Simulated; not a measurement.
Input:

Input:
```yaml
crystal:
  lattice:
    - [4.9415764342, -4.0262424193, 0.0]
    - [4.9415764342, 4.0262424193, 0.0]
    - [0.0, 0.0, 10.3669006278]
  atoms:
    - { symbol: Y, position: [0.3738454686, 0.6261545314, 0.25] }
    - { symbol: Y, position: [0.6261545314, 0.3738454686, 0.75] }
    - { symbol: Y, position: [0.7968960695, 0.7968960695, 0.5] }
    - { symbol: Y, position: [0.2031039305, 0.2031039305, 0.5] }
    - { symbol: Y, position: [0.2031039305, 0.2031039305, 0.0] }
    - { symbol: Y, position: [0.7968960695, 0.7968960695, 0.0] }
    - { symbol: In, position: [0.9900375868, 0.0099624132, 0.25] }
    - { symbol: In, position: [0.0099624132, 0.9900375868, 0.75] }
    - { symbol: In, position: [0.6903215087, 0.3096784913, 0.0466260526] }
    - { symbol: In, position: [0.3096784913, 0.6903215087, 0.9533739474] }
    - { symbol: In, position: [0.3096784913, 0.6903215087, 0.5466260526] }
    - { symbol: In, position: [0.6903215087, 0.3096784913, 0.4533739474] }
    - { symbol: In, position: [0.4924225546, 0.0762272352, 0.25] }
    - { symbol: In, position: [0.5075774454, 0.9237727648, 0.75] }
    - { symbol: In, position: [0.0762272352, 0.4924225546, 0.75] }
    - { symbol: In, position: [0.9237727648, 0.5075774454, 0.25] }
kpoints:
  mp_grid: { grid: [7, 7, 4] }
  band_path:
    path:
      - [[0.0, 0.0, 0.0], [0.5, 0.5, 0.0], [0.4159620591, 0.5840379409, 0.0]]  # Γ-Y-F_0
      - [[-0.4159620591, 0.4159620591, 0.0], [0.0, 0.0, 0.0], [0.0, 0.0, 0.5], [-0.4159620591, 0.4159620591, 0.5]]  # Δ_0-Γ-Z-B_0
      - [[0.4159620591, 0.5840379409, 0.5], [0.5, 0.5, 0.5], [0.5, 0.5, 0.0]]  # G_0-T-Y
      - [[0.0, 0.0, 0.0], [0.0, 0.5, 0.0], [0.0, 0.5, 0.5], [0.0, 0.0, 0.5], [0.5, 0.5, 0.5]]  # Γ-S-R-Z-T
    npoints: 5
hamiltonian:
  xc: r2scan
  pseudopotentials: { kind: paw }
scf:
  n_extra_bands: 32
  convergence: { dr2_threshold: 0.0000000001 }
  occupations: { method: gaussian, width: 0.1 }
checkpoint: { write: metal.run }
output:
  forces: true
  stress: true
  eigenvalues: true
  cutoff_correction: 700 eV
  dos:
    e_range: [-15.0, 12.0]
    de: 0.05
    nscf_kmesh: { grid: [10, 10, 6] }
    projected: { site_lists: { cell: [In, Y] } }
```

Output (shortened):

```
Pseudopotential: Y, paw, valence charge 11
Pseudopotential: In, paw, valence charge 13
Functional definition: r2SCAN
Crystal: 16 atoms, lattice volume = 412.519 Å³
Basis set: ecut = 500 eV, 10469 PW (Γ), exchange–correlation on 192×192×320 points (64 copies of the dense FFT grid, shifted against one another)
Bands: 130, of which v1, the nominal top of the filled ones, is band 98 counted from 1 (97 counted from 0)
Symmetry: 8 space group operations
Space group: Cmcm (ITA 63), of the structure as read, at distance tolerance 7.4e-5 Å
k-points: 48 of 196
SCF iter   1: F=—  HF=-79286.416531 eV  |F-HF|=—  |Δ(HF+E_count)|=         —  Δρ=7.22e-3  dr2=2.90e-1  dr2_τ=7.06e-2  ethr=1.77e-3  ⟨swp⟩=6.0  Hψ=23124  notcnv=0  defer=46
preconditioner: auto → Kerker (q_TF=auto, 2.410 Å⁻¹)
SCF iter   2: F=—  HF=-79286.614886 eV  |F-HF|=—  |Δ(HF+E_count)|=   1.98e-1  Δρ=3.88e-3  dr2=1.15e-1  dr2_τ=1.37e-3  ethr=1.48e-4  ⟨swp⟩=2.9  Hψ=11601  notcnv=0  defer=1160
SCF iter   3: F=—  HF=-79286.592852 eV  |F-HF|=—  |Δ(HF+E_count)|=   2.20e-2  Δρ=7.65e-4  dr2=5.07e-3  dr2_τ=5.32e-4  ethr=5.88e-5  ⟨swp⟩=2.9  Hψ=10158  notcnv=0  defer=1160
SCF iter   4: F=—  HF=-79286.593563 eV  |F-HF|=—  |Δ(HF+E_count)|=   7.11e-4  Δρ=2.33e-4  dr2=3.27e-4  dr2_τ=1.17e-5  ethr=2.59e-6  ⟨swp⟩=2.0  Hψ=8790  notcnv=0  defer=1160
SCF iter   5: F=—  HF=-79286.593638 eV  |F-HF|=—  |Δ(HF+E_count)|=   7.52e-5  Δρ=5.07e-5  dr2=1.71e-5  dr2_τ=8.32e-7  ethr=1.67e-7  ⟨swp⟩=2.0  Hψ=9496  notcnv=0  defer=1160
SCF iter   6: F=—  HF=-79286.593648 eV  |F-HF|=—  |Δ(HF+E_count)|=   9.36e-6  Δρ=1.70e-5  dr2=2.24e-6  dr2_τ=1.18e-7  ethr=8.72e-9  ⟨swp⟩=2.2  Hψ=9414  notcnv=0  defer=1160
SCF iter   7: F=—  HF=-79286.593688 eV  |F-HF|=—  |Δ(HF+E_count)|=   3.99e-5  Δρ=6.50e-6  dr2=2.67e-7  dr2_τ=2.65e-8  ethr=1.14e-9  ⟨swp⟩=2.9  Hψ=11415  notcnv=0  defer=1160
SCF iter   8: F=—  HF=-79286.593688 eV  |F-HF|=—  |Δ(HF+E_count)|=   8.12e-8  Δρ=1.58e-6  dr2=1.34e-8  dr2_τ=7.13e-10  ethr=1.36e-10  ⟨swp⟩=2.0  Hψ=9134  notcnv=0  defer=1160
SCF iter  10: F=-79286.593688 eV  HF=-79286.593688 eV  |F-HF|=5.82e-11  |Δ(HF+E_count)|=  6.11e-10  Δρ=1.27e-7  dr2=9.56e-11  dr2_τ=3.86e-12  ethr=1.00e-12  ⟨swp⟩=11.9  Hψ=31823  notcnv=0
SCF 1 converged in 10 iterations: F = -79286.593688 eV  dr2 = 9.56e-11
NSCF: frozen V_eff on 59 k-points
NSCF: frozen V_eff on 124 k-points
SCF converged after 10 iterations
Free energy (F): -79286.593688 eV
Harris-Foulkes:  -79286.593688 eV  (|F-HF|=5.82e-11)
Internal energy: -79286.559780 eV  (E = F + TS)
E sigma→0 (E₀):  -79286.576734 eV
Entropy (-TS):   -0.033908 eV (-2.119 meV/atom)
Estimated correction to a cutoff of 700 eV: -0.013097 eV
Fermi energy:    11.139580 eV
--- Per-component energies (eV) ---
  E_band       = -854.734885
  E_kinetic    = 4260.454687
  E_local      = -14235.682899  (includes V_loc(G=0)·N_el)
  E_nonlocal   = 3958.539801
  E_hartree    = 5415.309393
  E_xc         = -3028.425121
  E_vxc        = -2417.737867  (∫ρ·V_xc dr)
  E_paw        = -58877.155907  (= ΣΔE_a)
  E_vpaw       = -3400.773986  (= ΣTr[D̂ρ^β])
  E_aug_tail   = 0.000095  (compensation charges beyond the density's cutoff)
  E_vtau       = 149.846287  (kinetic-family band-sum trace: ∫τ·v_τ [+ j·A + Jᵃ·Aᵃ] dr)
  E_ewald      = -16788.331567
  E_core_change = 8.731738  (= ΣΔE_core)
  E_smearing   = -0.033908  (= −TS)
  E_closure    = 0.000000  (closes the sum)
  Σ components = -79286.593688   (vs F -79286.593688, Δ=0.00e0)
  [band-id]    e_kinetic+e_local+e_nonlocal+2·e_hartree+e_vxc+e_vpaw+e_augmentation_tail+e_vtau = -854.735094   (vs E_band -854.734885, Δ=-2.10e-4)
--- Forces (eV/Å), atoms counted from 1 ---
  atom   1  Y      0.00000000    -0.00044907     0.00000000
  atom   2  Y      0.00000000     0.00044907     0.00000000
  atom   3  Y     -0.00015175     0.00000000     0.00000000
  atom   4  Y      0.00015175     0.00000000     0.00000000
  atom   5  Y      0.00015175     0.00000000     0.00000000
  atom   6  Y     -0.00015175     0.00000000     0.00000000
  atom   7  In     0.00000000    -0.00020914     0.00000000
  atom   8  In     0.00000000     0.00020914     0.00000000
  atom   9  In     0.00000000    -0.00030293     0.00073761
  atom  10  In     0.00000000     0.00030293    -0.00073761
  atom  11  In     0.00000000     0.00030293     0.00073761
  atom  12  In     0.00000000    -0.00030293    -0.00073761
  atom  13  In     0.00047223     0.00073074     0.00000000
  atom  14  In    -0.00047223    -0.00073074     0.00000000
  atom  15  In     0.00047223    -0.00073074     0.00000000
  atom  16  In    -0.00047223     0.00073074     0.00000000
  max |Σ_I F_I| component: 1.39e-17 eV/Å
--- Stress (GPa, compression-positive) ---
       -0.006464       0.000000       0.000000
        0.000000       0.000843       0.000000
        0.000000       0.000000      -0.001043
  P = ⅓ Tr σ = -0.0022 GPa (-0.022 kbar)
--- Band table (eV; the first three rows and the last of 48) ---
  k-point 0: bands = ["-33.4145", "-33.4142", "-33.4081", "-33.4080", "-33.1495", "-33.1495", "-12.8044", "-12.7947", "-12.7857", "-12.7824", "-12.7816", "-12.7771", "-12.7473", "-12.7456", "-12.7092", "-12.7088", "-12.6975", "-12.6909", "-12.5369", …
  k-point 1: bands = ["-33.4145", "-33.4143", "-33.4081", "-33.4080", "-33.1495", "-33.1495", "-12.8030", "-12.7962", "-12.7851", "-12.7822", "-12.7817", "-12.7780", "-12.7470", "-12.7458", "-12.7091", "-12.7089", "-12.6965", "-12.6918", "-12.5364", …
  k-point 2: bands = ["-33.4144", "-33.4144", "-33.4080", "-33.4080", "-33.1495", "-33.1495", "-12.7996", "-12.7996", "-12.7836", "-12.7836", "-12.7799", "-12.7799", "-12.7464", "-12.7464", "-12.7090", "-12.7090", "-12.6941", "-12.6941", "-12.5351", …
  k-point 47: bands = ["-33.4114", "-33.4114", "-33.4109", "-33.4109", "-33.1494", "-33.1494", "-12.7942", "-12.7942", "-12.7911", "-12.7911", "-12.7859", "-12.7859", "-12.7542", "-12.7542", "-12.7089", "-12.7089", "-12.6906", "-12.6906", "-12.5371", …
```

Cost: roughly 19 core-minutes on shared cores.

The first step of the workflow began from a Materials Project structure, measured or hypothetical; the Crystallography Open Database copy checked does not list it. Its standing as an ambient phase is unchecked. The cell was relaxed with r²SCAN under the symmetry of its start; whether a distortion lowers the energy is not shown. The run is not spin-polarised. Spin–orbit coupling is left out wherever it is not named.

Potentials: the later of the program's two PAW sets.

The program is a plane-wave DFT code.
